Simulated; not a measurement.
CoW:
```
CELL_PARAMETERS angstrom
      1.32824    -4.76941     0.00000
      1.32824     4.76941     0.00000
      0.00000     0.00000     4.03831
ATOMIC_POSITIONS crystal
  W  0.65720 0.34280 0.25000
  Co 0.92701 0.07299 0.25000
  W  0.34280 0.65720 0.75000
  Co 0.07299 0.92701 0.75000
```

Relaxed with PBEsol. Special points in fractions of this cell's reciprocal vectors: Γ (0.000, 0.000, 0.000); Y (-0.500, 0.500, 0.000); C0 (-0.269, 0.731, 0.000); Σ0 (0.269, 0.269, 0.000); Z (0.000, 0.000, 0.500); A0 (0.269, 0.269, 0.500); E0 (-0.269, 0.731, 0.500); T (-0.500, 0.500, 0.500); S (0.000, 0.500, 0.000); R (0.000, 0.500, 0.500).

Problem. List the band energies nearest the Fermi level at these points for PBEsol (plane waves, PAW).

Solution. In eV from the Fermi level; about four levels below and three above (degenerate sets whole), none deeper than 8.9 eV; points with the same levels are listed once.

```tsv
k	below	above
Γ	-0.88 -0.75 -0.52 -0.45	1.39 2.35 2.71
Y	-0.92 -0.87 -0.72 -0.63	1.64 2.89 3.09
C0	-1.60 -1.31 -1.09 -0.46	0.14 0.86 1.10
Z	-1.41 -1.41 -0.73 -0.73	0.26 0.26 1.03 1.03
A0	-0.12 -0.12 -0.06 -0.06	1.48 1.48 2.90 2.90
T	-0.77 -0.77 -0.75 -0.75	1.51 1.51 2.62 2.62
S	-1.63 -1.60 -0.63 -0.55	0.01 0.95 1.15
R	-0.30 -0.30 -0.17 -0.17	0.86 0.86 2.98 2.98
```

Space group Cmcm. The start of the workflow was typed in or built on a structure type; neither database checked (COD, Materials Project) lists it. Its standing as an ambient phase is unchecked. The cell was relaxed with PBEsol under the symmetry of its start; whether a distortion lowers the energy is not shown. The workflow began spin-polarised and lost its moments. Scalar-relativistic: spin–orbit coupling is off unless named, which matters more the heavier the elements.

Potentials: the earlier of the program's two PAW sets. The files were generated under PBE; for other functionals the program regenerates the frozen cores, and for LDA and PBEsol the local potential too.
